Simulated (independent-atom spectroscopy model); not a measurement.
X-ray fluorescence of Eu₂LuTaO₆

Material: Eu₂LuTaO₆, density 8.791 g/cm³ (from a DFT-relaxed cell). Calculated with the Sherman equation for a thick sample under monochromatic light: primary fluorescence only, ideal detector. Only a fixed set of main lines is modelled (Kα, Kβ; from Sc Lℓ, Lη, Lα, Lβ1-4,6,15, Lγ1-3; from Gd Mα and Mβ, which are rough), and Siegbahn partners within 80 eV are merged at their weighted mean. Lines under 1 keV or 0.3 % are left out.

Conditions: 15 keV photons, incidence 90°, take-off 30° from the surface.

| energy (keV) | assignment | relative intensity | depth (μm) |
| --- | --- | --- | --- |
| 1.582 | Lu Mα1,2 | 1.5 | 0.20 |
| 1.633 | Lu Mβ | 0.40 | 0.18 |
| 1.709 | Ta Mα1,2 | 1.7 | 0.18 |
| 1.766 | Ta Mβ | 0.55 | 0.18 |
| 5.177 | Eu Lℓ | 2.1 | 1.4 |
| 5.817 | Eu Lη | 1.1 | 1.8 |
| 5.843 | Eu Lα1,2 | 66.2 | 1.8 |
| 6.438 | Eu Lβ4 | 7.7 | 2.2 |
| 6.457 | Eu Lβ1 | 49.0 | 2.2 |
| 6.571 | Eu Lβ3 | 11.6 | 2.3 |
| 6.617 | Eu Lβ6 | 0.82 | 2.4 |
| 6.753 | Lu Lℓ | 4.7 | 2.5 |
| 6.844 | Eu Lβ2,15 | 15.4 | 2.5 |
| 7.173 | Ta Lℓ | 4.5 | 1.9 |
| 7.484 | Eu Lγ1 | 7.7 | 2.1 |
| 7.650 | Lu Lα1,2 | 78.1 | 1.8 |
| 7.784 | Eu Lγ2,3 | 3.8 | 1.9 |
| 7.857 | Lu Lη | 1.4 | 1.9 |
| 8.140 | Ta Lα1,2 | 100.0 | 1.9 |
| 8.428 | Ta Lη | 1.8 | 2.0 |
| 8.607 | Lu Lβ4 | 9.0 | 2.1 |
| 8.709 | Lu Lβ1 | 58.5 | 2.2 |
| 8.738 | Lu Lβ6 | 1.0 | 2.2 |
| 8.847 | Lu Lβ3 | 12.4 | 2.3 |
| 9.048 | Lu Lβ2,15 | 17.5 | 2.4 |
| 9.213 | Ta Lβ4 | 11.4 | 2.5 |
| 9.316 | Ta Lβ6 | 1.2 | 2.2 |
| 9.343 | Ta Lβ1 | 70.2 | 2.2 |
| 9.488 | Ta Lβ3 | 13.2 | 2.2 |
| 9.651 | Ta Lβ2,15 | 21.3 | 2.3 |
| 10.144 | Lu Lγ1 | 10.7 | 2.2 |
| 10.490 | Lu Lγ2,3 | 5.4 | 2.2 |
| 10.895 | Ta Lγ1 | 13.9 | 2.3 |
| 11.251 | Ta Lγ2,3 | 6.2 | 2.3 |

The depth is the 1/e sampling depth of each line in this geometry.

No peak is listed for O: its lines are not excited, lie outside the range or fall under the cut.
